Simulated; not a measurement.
Values for one crystal, relaxed and computed with an electronic-structure code at the PBE level (PAW); other levels are named.

- Volume per atom = 7.30 Å³
- Band gap = 4.55 eV (indirect)
- Electron effective mass = 0.54, 0.54, 0.65 mₑ (principal values)
- Smallest direct gap on the standard path = 4.98 eV
- Bulk modulus (Birch–Murnaghan fit) = 292 GPa
- Hole effective mass, band 3 of 3 at the edge = 0.27 along [100], 0.44 along [110], 0.55 along [111] (mₑ)
- Valence-band maximum = at Γ

Problem. Pick the material that matches.
A) AlN, rock salt
B) YN, rock salt
C) Be2C, fluorite or antifluorite type
D) BN, Pm-3n (B on 6c, N on 6d)

Solution. D, BN, Pm-3n (B on 6c, N on 6d)

The start of the workflow was typed in or built on a structure type; neither database checked (COD, Materials Project) lists it. It is not the phase usual at ambient conditions (space group No. 186, 194, 216). Symmetry was held in the PBE relaxation; whether a distortion lowers the energy is not shown.

Potentials: the later of the program's two PAW sets.
